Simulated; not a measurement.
Input file for the program:

Input:
```yaml
crystal:
  lattice:
    - [3.106810247, 0.0, 0.0]
    - [-1.5534051235, 2.6905765986, 0.0]
    - [0.0, 0.0, 10.058948483]
  atoms:
    - { symbol: Al, position: [0.3333333333, 0.6666666667, 0.9849917512] }
    - { symbol: N, position: [0.3333333333, 0.6666666667, 0.1978666126] }
    - { symbol: Si, position: [0.6666666667, 0.3333333333, 0.2529706634] }
    - { symbol: C, position: [0.6666666667, 0.3333333333, 0.4353756694] }
    - { symbol: Si, position: [0.3333333333, 0.6666666667, 0.5039497139] }
    - { symbol: C, position: [0.3333333333, 0.6666666667, 0.6870394986] }
    - { symbol: Si, position: [0.6666666667, 0.3333333333, 0.7560623264] }
    - { symbol: C, position: [0.6666666667, 0.3333333333, 0.9362277646] }
kpoints:
  mp_grid: { grid: [15, 15, 4] }
hamiltonian:
  xc: r2scan
  pseudopotentials: { paw: { folder: ./paw }, kind: paw }
scf:
  occupations: { method: gaussian, width: 0.05 }
relax:
  f_tol: 0.002
  max_steps: 60
  cell: { stress_tol: 0.03 }
output: { eigenvalues: true }
```

Output (shortened):

```
Pseudopotential: Al, paw, valence charge 3
Pseudopotential: N, paw, valence charge 5
Pseudopotential: Si, paw, valence charge 4
Pseudopotential: C, paw, valence charge 4
Functional definition: r2SCAN
Crystal: 8 atoms, lattice volume = 84.084 Å³
Basis set: ecut = 500 eV, 2137 PW (Γ), exchange–correlation on 96×96×300 points (64 copies of the dense FFT grid, shifted against one another)
Bands: 24, of which v1, the nominal top of the filled ones, is band 16 counted from 1 (15 counted from 0)
Symmetry: 6 space group operations
Space group: P3m1 (ITA 156), of the structure as read, at distance tolerance 4.4e-5 Å
k-points: 100 of 900 (time reversal used)
SCF 1 converged in 14 iterations: F = -3599.832041 eV  dr2 = 5.76e-8
relax step   1: F+E_penalty+E_count = -3599.83204097 eV  Δ(F+E_penalty+E_count) = +0.000e0 eV  max|allowed force component| = 3.774e-2 eV/Å  Δτ_max = 0.0000 Å  P = -0.034 GPa  Ω = 84.084 Å³  (14 SCF iters, dr2 threshold 1.00e-7 eV, accepted)
Crystal: 8 atoms, lattice volume = 84.080 Å³
SCF 2 converged in 6 iterations: F = -3599.832107 eV  dr2 = 9.93e-9
relax step   2: F+E_penalty+E_count = -3599.83210676 eV  Δ(F+E_penalty+E_count) = -6.579e-5 eV  max|allowed force component| = 2.317e-2 eV/Å  Δτ_max = 0.0014 Å  P = -0.023 GPa  Ω = 84.080 Å³  energy of the carried Pulay correction = +1.073e-6 eV  (6 SCF …
Crystal: 8 atoms, lattice volume = 84.071 Å³
SCF 3 converged in 7 iterations: F = -3599.832138 eV  dr2 = 2.25e-9
relax step   3: F+E_penalty+E_count = -3599.83213848 eV  Δ(F+E_penalty+E_count) = -3.173e-5 eV  max|allowed force component| = 7.481e-3 eV/Å  Δτ_max = 0.0018 Å  P = +0.004 GPa  Ω = 84.071 Å³  energy of the carried Pulay correction = +3.185e-6 eV  (7 SCF …
Crystal: 8 atoms, lattice volume = 84.082 Å³
SCF 4 converged in 7 iterations: F = -3599.832140 eV  dr2 = 7.92e-10
relax step   4: F+E_penalty+E_count = -3599.83213959 eV  Δ(F+E_penalty+E_count) = -1.106e-6 eV  max|allowed force component| = 2.488e-3 eV/Å  Δτ_max = 0.0008 Å  P = -0.009 GPa  Ω = 84.082 Å³  energy of the carried Pulay correction = +5.668e-7 eV  (7 SCF …
Crystal: 8 atoms, lattice volume = 84.077 Å³
SCF 5 converged in 7 iterations: F = -3599.832142 eV  dr2 = 6.18e-11
relax step   5: F+E_penalty+E_count = -3599.83214151 eV  Δ(F+E_penalty+E_count) = -1.920e-6 eV  max|allowed force component| = 8.463e-4 eV/Å  Δτ_max = 0.0002 Å  P = -0.001 GPa  Ω = 84.077 Å³  energy of the carried Pulay correction = +1.663e-6 eV  (7 SCF …
Crystal: 8 atoms, lattice volume = 84.077 Å³
SCF 6 converged in 7 iterations: F = -3599.832138 eV  dr2 = 1.16e-11
relax step   6: F+E_penalty+E_count = -3599.83213839 eV  Δ(F+E_penalty+E_count) = +3.122e-6 eV  max|allowed force component| = 8.502e-4 eV/Å  Δτ_max = 0.0000 Å  P = -0.001 GPa  Ω = 84.077 Å³  stress off target by 3.64e-3 GPa  SCF on the basis re-selected at …
SCF converged after 7 iterations
Free energy (F): -3599.832138 eV
Harris-Foulkes:  -3599.832138 eV  (|F-HF|=3.18e-12)
Internal energy: -3599.830966 eV  (E = F + TS)
E sigma→0 (E₀):  -3599.831552 eV
Entropy (-TS):   -0.001172 eV (-0.147 meV/atom)
Fermi energy:    10.563526 eV
--- Per-component energies (eV) ---
  E_band       = 80.877612
  E_kinetic    = 557.170922
  E_local      = -520.923953  (includes V_loc(G=0)·N_el)
  E_nonlocal   = 175.225527
  E_hartree    = 184.524781
  E_xc         = -399.412001
  E_vxc        = -469.752440  (∫ρ·V_xc dr)
  E_paw        = -2464.608713  (= ΣΔE_a)
  E_vpaw       = -52.608676  (= ΣTr[D̂ρ^β])
  E_aug_tail   = 0.000061  (compensation charges beyond the density's cutoff)
  E_vtau       = 22.716658  (kinetic-family band-sum trace: ∫τ·v_τ [+ j·A + Jᵃ·Aᵃ] dr)
  E_ewald      = -1131.414297
  E_core_change = -0.393294  (= ΣΔE_core)
  E_smearing   = -0.001172  (= −TS)
  E_closure    =  0.000000  (closes the sum)
  Σ components = -3599.832138   (vs F -3599.832138, Δ=0.00e0)
--- Forces (eV/Å), atoms counted from 1 ---
  atom   1  Al     0.00000000     0.00000000    -0.00014897
  atom   2  N      0.00000000     0.00000000     0.00068330
  atom   3  Si     0.00000000     0.00000000    -0.00077815
  atom   4  C      0.00000000     0.00000000     0.00063190
  atom   5  Si     0.00000000     0.00000000    -0.00077992
  atom   6  C      0.00000000     0.00000000     0.00054290
  atom   7  Si     0.00000000     0.00000000    -0.00027252
  atom   8  C      0.00000000     0.00000000     0.00068368
  max |Σ_I F_I| component: 5.62e-4 eV/Å
--- Stress (GPa, compression-positive) ---
       -0.003643       0.000000       0.000000
        0.000000      -0.003643       0.000000
        0.000000       0.000000       0.003315
  P = ⅓ Tr σ = -0.0013 GPa (-0.013 kbar)
--- Band table (eV; the first three rows and the last of 100) ---
  k-point 0: bands = ["-10.4013", "-6.5596", "-5.1059", "-2.5007", "0.2009", "4.1794", "4.1794", "4.2357", "4.5063", "7.7651", "7.7651", "8.5530", "8.9589", "8.9589", "10.5920", "10.5920", "10.7187", "14.4105", "14.9615", "14.9615", "15.8598", "16.5720", "16.5720", "16.6510"]
  k-point 1: bands = ["-10.4011", "-6.5791", "-5.0383", "-2.6613", "0.5614", "3.1189", "4.1794", "4.1794", "5.6569", "7.7642", "7.7642", "8.1428", "8.9603", "8.9603", "10.5926", "10.5926", "10.8546", "14.4269", "14.9451", "14.9451", "15.8527", "16.5973", "16.5973", "16.5986"]
  k-point 2: bands = ["-10.4008", "-6.5976", "-4.9672", "-2.8113", "1.0649", "2.3733", "4.1794", "4.1794", "6.5101", "7.5218", "7.7634", "7.7634", "8.9616", "8.9616", "10.5933", "10.5933", "10.9695", "14.4415", "14.9291", "14.9291", "15.8825", "16.4708", "16.6221", "16.6221"]
  k-point 99: bands = ["-8.2607", "-3.4237", "-2.1525", "-1.0148", "-0.1779", "0.4102", "1.3492", "2.5682", "2.8231", "3.6757", "4.3180", "5.2701", "5.7397", "6.4572", "7.3348", "7.4504", "12.2448", "13.9606", "15.1908", "15.5849", "15.9678", "16.1562", "16.9167", "17.6982"]
--- Relaxed structure (5 steps of the walk, 5 accepted, 1 SCFs on fresh bases) ---
  F+E_penalty+E_count = -3599.83213839 eV   max|allowed force component| = 8.502e-4 eV/Å   (the final SCF, on the basis selected at the relaxed cell)
  cell:  # Å, volume = 84.0773 Å³
    - [3.1072684538653403, 0.0, -1.0425714679986065e-19]
    - [-1.5536342269326702, 2.69097341742538, 0.0]
    - [-3.3755433556484317e-19, 0.0, 10.055197942097585]
  atoms:
    - { symbol: Al, position: [0.3333333333333333, 0.6666666666666667, 0.9846529461699827] }
    - { symbol: N, position: [0.3333333333333333, 0.6666666666666667, 0.19791533592222876] }
    - { symbol: Si, position: [0.6666666666666666, 0.33333333333333337, 0.25290956953017535] }
    - { symbol: C, position: [0.6666666666666666, 0.33333333333333337, 0.4354033341290924] }
    - { symbol: Si, position: [0.3333333333333333, 0.6666666666666667, 0.5040225811497516] }
    - { symbol: C, position: [0.3333333333333333, 0.6666666666666667, 0.6871112346667412] }
    - { symbol: Si, position: [0.6666666666666666, 0.33333333333333337, 0.7561554907677666] }
    - { symbol: C, position: [0.6666666666666666, 0.33333333333333337, 0.9363135077642624] }
```

Cost: around 4 core-minutes (rough) on shared cores.

The start of the workflow was typed in or built on a structure type; neither database checked (COD, Materials Project) lists it. Whether it is the stable phase at ambient conditions was not checked. The r²SCAN relaxation kept the symmetry of its start; whether a distortion lowers the energy is not shown.

Potentials: the earlier of the program's two PAW sets. The files were generated under PBE; for other functionals the program regenerates the frozen cores, and for LDA and PBEsol the local potential too.

The program is a plane-wave DFT code.
